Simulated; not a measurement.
## ReS3 and its competing phases

These are results of an electronic-structure code, DFT PBE, scalar-relativistic, plane waves, PAW, not measurements. Settings: cutoff 420 eV, Γ-centred meshes spaced at most about 0.3 Å⁻¹, and about 0.25 Å⁻¹ or finer for metals (2π included), Gaussian smearing. No spin polarisation.

Formation energies are uncorrected and refer to the elements' standard structures at the same level.

All energies are static (0 K, no zero-point motion). No dispersion correction is applied, so the spacing and binding between layers, chains or molecules are poorly described (ReS2 P-1). These runs have no spin–orbit coupling, which can matter for Re. In ReS3 Im-3m an odd number of electrons in the primitive cell allows no gap without spin; a larger cell or a magnetic state could open one. The reference form of S is held partly by dispersion forces, which this level lacks.

The competitors are the elements and 1 reference phase of this chemical system (from databases or known types: ReS2), relaxed at the same level; other known phases may be missing.

The candidate was reached from: random cell.

```xyz
4
Lattice="-2.4613 2.4613 2.4613 2.4613 -2.4613 2.4613 2.4613 2.4613 -2.4613" Properties=species:S:1:pos:R:3 pbc="T T T"
Re    0.0000    0.0000    0.0000
S     2.4613    0.0000    0.0000
S     0.0000    2.4613    0.0000
S     0.0000    0.0000    2.4613
```

Q: Into what would it decompose?

A: Its formation energy is 0.589 eV/atom. The lowest competing mixture at this composition is this:

| phase | space group | source | share of atoms | ΔE_f (eV/atom) |
| --- | --- | --- | --- | --- |
| S | - | element | 0.2500 | -0.0011 |
| ReS2 | P-1 (No. 2) | Materials Project | 0.7500 | -0.585 |

The lowest database cell of S (-0.0011) lies slightly below the reference, hence the non-zero entry.

The mixture lies at -0.439 eV/atom, and the candidate lies 1.03 eV/atom above it. The candidate matches no cell in the subsets of the Crystallography Open Database and the Materials Project at hand. A phase this far over the hull is unlikely to be made.
